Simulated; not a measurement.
A starting guess for Ta:

```xyz
1
Lattice="-1.6550 1.6550 1.6550 1.6550 -1.6550 1.6550 1.6550 1.6550 -1.6550" Properties=species:S:1:pos:R:3 pbc="T T T"
Ta     0.0000     0.0000     0.0000
```

Task: What pressure does DFT-PBEsol with PAW potentials find here?

Result: -5.1 GPa.

Task: Cell and atoms are relaxed under the start's symmetry. What changes?

Result: The volume shrinks by 2.5 % and the energy changes by -7 meV/atom; space group Im-3m. Structure at the end of this relaxation, on a 14×14×14 k-mesh:
```xyz
1
Lattice="-1.6412 1.6412 1.6412 1.6412 -1.6412 1.6412 1.6412 1.6412 -1.6412" Properties=species:S:1:pos:R:3 pbc="T T T"
Ta     0.0000     0.0000     0.0000
```

The PBEsol relaxation kept the symmetry of its start. The run is not spin-polarised. Spin–orbit coupling is left out wherever it is not named.

Potentials: the later of the program's two PAW sets.
